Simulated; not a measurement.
SrAlSi:
```yaml
crystal:
  lattice:
    - [4.27042, 0.00000, 0.00000]
    - [-2.13521, 3.69829, 0.00000]
    - [0.00000, 0.00000, 4.73504]
  atoms:
    - { symbol: Sr, position: [0.00000, 0.00000, 0.00000] }
    - { symbol: Al, position: [0.66667, 0.33333, 0.50000] }
    - { symbol: Si, position: [0.33333, 0.66667, 0.50000] }
```

Relaxed with PBE. Special points in fractions of this cell's reciprocal vectors: Γ (0.000, 0.000, 0.000); M (0.500, 0.000, 0.000); K (0.333, 0.333, 0.000); A (0.000, 0.000, 0.500); L (0.500, 0.000, 0.500); H (0.333, 0.333, 0.500).

List the band energies nearest the Fermi level at these points for the unnamed program at the PBE level (PAW).

In eV from the Fermi level; about four levels below and three above (degenerate sets whole), none deeper than 8.9 eV; points with the same levels are listed once.

```
k                    below           above
-  -----------------------  --------------
Γ  -1.72 -1.41 -1.41 -0.38  0.75 2.35 2.35
M  -6.04 -2.20 -1.46 -0.64  1.39 2.74 2.97
K  -5.77 -4.24 -1.02 -0.05  1.98 2.55 3.22
A        -4.19 -1.06 -1.06  1.19 1.19 1.29
L  -5.54 -2.53 -1.92 -1.24  0.77 3.71 4.85
H  -5.85 -3.48 -1.65 -0.90  2.14 3.98 4.41
```

Space group P-6m2. The workflow started from a Materials Project entry (that database holds measured and hypothetical structures alike); the Crystallography Open Database copy checked does not list it. With Al and Si taken as one species the cell has the higher symmetry P6/mmm, so it may be an ordered model of a mixed-site phase. Whether it is the stable phase at ambient conditions was not checked. Symmetry was held in the PBE relaxation; of distortions, only those at the zone centre were tested. Spin–orbit coupling is left out wherever it is not named.

Potentials: the later of the program's two PAW sets.
